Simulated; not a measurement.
TiPbO3 (cubic perovskite)

```cif
data_O3PbTi
_chemical_formula_sum 'Pb1 Ti1 O3'
_space_group_name_H-M_alt 'Pm-3m'
_space_group_IT_number 221
_space_group_name_Hall '-P 4 2 3'
_cell_length_a 3.96654
_cell_length_b 3.96654
_cell_length_c 3.96654
_cell_angle_alpha 90.000
_cell_angle_beta 90.000
_cell_angle_gamma 90.000
loop_
_atom_site_label
_atom_site_type_symbol
_atom_site_symmetry_multiplicity
_atom_site_Wyckoff_symbol
_atom_site_fract_x
_atom_site_fract_y
_atom_site_fract_z
_atom_site_occupancy
Pb1 Pb 1 a 0.00000 0.00000 0.00000 1
Ti1 Ti 1 b 0.50000 0.50000 0.50000 1
O1 O 3 c 0.00000 0.50000 0.50000 1
```

Grid over V/V₀ and (c/a)/(c/a)₀, subscript 0 meaning the relaxed cell; the conventional c axis lies along z; no internal relaxation.

These are PBE (plane waves to 420 eV, PAW, scalar-relativistic) values and carry that method's errors. k mesh 8×8×8 (Γ-centred), Fermi-Dirac smearing 0.05 eV. Stress and pressure are positive under compression. Spin-orbit coupling is left out, though Pb is heavy. The PAW data are the program's earlier set. This is a high-temperature form of TiPbO3. TiPbO3 is run without spin polarisation. TiPbO3 was relaxed with its symmetry unable to fall.

Changes of P (GPa) from the point V/V₀ = 1.000, (c/a)/(c/a)₀ = 1.000 when one coordinate moves alone (two changes are said to add if the coupling is within 5 % of the smaller one, nearly so within 20 %):

| point | change |
|---|---|
| V/V₀ = 1.000, (c/a)/(c/a)₀ = 0.880 | 4.15 |
| V/V₀ = 1.000, (c/a)/(c/a)₀ = 0.920 | 1.74 |
| V/V₀ = 1.000, (c/a)/(c/a)₀ = 0.960 | 0.41 |
| V/V₀ = 0.920, (c/a)/(c/a)₀ = 1.000 | 17.40 |
| V/V₀ = 0.947, (c/a)/(c/a)₀ = 1.000 | 10.73 |
| V/V₀ = 0.973, (c/a)/(c/a)₀ = 1.000 | 4.98 |
| V/V₀ = 1.027, (c/a)/(c/a)₀ = 1.000 | -4.30 |
| V/V₀ = 1.053, (c/a)/(c/a)₀ = 1.000 | -8.01 |
| V/V₀ = 1.080, (c/a)/(c/a)₀ = 1.000 | -11.21 |
| V/V₀ = 1.000, (c/a)/(c/a)₀ = 1.040 | 0.37 |
| V/V₀ = 1.000, (c/a)/(c/a)₀ = 1.080 | 1.43 |
| V/V₀ = 1.000, (c/a)/(c/a)₀ = 1.120 | 3.08 |

**Question.** Do the two effects add at V/V₀ = 0.947, (c/a)/(c/a)₀ = 1.080? Give the computed change.

**Answer.** The sum of the single changes is 10.73 + (1.43) = 12.16; the calculation gives 12.39, so the coupling contributes 0.23 (under 20 % of the smaller single change, nearly additive).

**Question.** Do the two effects add at V/V₀ = 1.080, (c/a)/(c/a)₀ = 1.080? Give the computed change.

**Answer.** The sum of the single changes is -11.21 + (1.43) = -9.78; the calculation gives -10.07, so the coupling contributes -0.29 (over 20 % of the smaller single change, not additive).

**Question.** Do the two effects add at V/V₀ = 1.027, (c/a)/(c/a)₀ = 1.080? Give the computed change.

**Answer.** The sum of the single changes is -4.30 + (1.43) = -2.87; the calculation gives -2.97, so the coupling contributes -0.10 (under 20 % of the smaller single change, nearly additive).

(A scan under strain: stresses follow from slopes of the energy per volume, elastic moduli from its curvatures.)
